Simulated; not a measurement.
## Relaxing NbCd3

Level of theory: DFT PBEsol, scalar-relativistic, plane waves, PAW. Run with 420 eV cutoff, 10×10×10 k-mesh, Gaussian smearing of 0.10 eV, no spin polarisation.

What was changed: relaxed at 2 GPa.

Command:

```bash
dft run input.yaml --threads 1 --pin off --max-ram 2560MiB --backend cpu --events-out ev --progress --plain --runs-dir out
```

Input:

```yaml
crystal:
  lattice:
    - [4.2043093946, 0.0, 0.0]
    - [0.0, 4.2043093946, 0.0]
    - [0.0, 0.0, 4.2043093946]
  atoms:
    - { symbol: Nb, position: [0.0, 0.0, 0.0] }
    - { symbol: Cd, position: [0.0, 0.5, 0.5] }
    - { symbol: Cd, position: [0.5, 0.0, 0.5] }
    - { symbol: Cd, position: [0.5, 0.5, 0.0] }
basis:
  ecutwfc: 420
kpoints:
  mp_grid: { grid: [10, 10, 10] }
hamiltonian:
  xc: pbesol
scf:
  occupations: { method: gaussian, width: 0.1 }
output:
  forces: true
  stress: true
  eigenvalues: true
  write_density: true
  write_potential: true
  elf: true
  volumetric_format: npy
relax:
  adjacent_minimum: "off"
  f_tol: 0.008
  max_steps: 50
  cell: { stress_tol: 0.08, p_target: 2.0 }
```

F is the free energy. Steps run on the plane waves of an earlier cell, but the last one, and at times one on the way, on a freshly chosen basis, so a repeated geometry can differ a little in energy. The relaxation lowers the enthalpy F + PV at the target pressure, so F itself can rise.

Steps:

```csv
step,F − F(1) (eV),largest force component (eV/Å),V (Å³/atom),P (GPa)
1,0.0000,0.000,18.579,2.24
2,-0.0047,0.000,18.681,1.59
3,-0.0019,0.000,18.616,2.00
4,-0.0020,0.000,18.616,2.00
```

Relaxed structure:

```cif
data_structure
_symmetry_space_group_name_H-M 'P 1'
_symmetry_Int_Tables_number 1
_cell_length_a 4.2071
_cell_length_b 4.2071
_cell_length_c 4.2071
_cell_angle_alpha 90.000
_cell_angle_beta 90.000
_cell_angle_gamma 90.000
_cell_volume 74.47
loop_
_atom_site_label
_atom_site_type_symbol
_atom_site_fract_x
_atom_site_fract_y
_atom_site_fract_z
_atom_site_occupancy
Nb1 Nb 0.00000 0.00000 0.00000 1
Cd1 Cd 0.00000 0.50000 0.50000 1
Cd2 Cd 0.50000 0.00000 0.50000 1
Cd3 Cd 0.50000 0.50000 0.00000 1
```

Symmetry: Pm-3m, No. 221, cubic system. Conventional cell: a = 4.207 Å, b = 4.207 Å, c = 4.207 Å, α = 90.00°, β = 90.00°, γ = 90.00°. Nb (site symmetry m-3m) is surrounded by 12 Cd at 2.97 Å. Cd (site symmetry 4/mmm) has 4 Nb at 2.97 Å and 8 Cd at 2.97 Å as nearest neighbours.

The run converged. It took 40 s on 1 thread of Arm Neoverse V1, on a shared host, peak memory 0.43 GiB.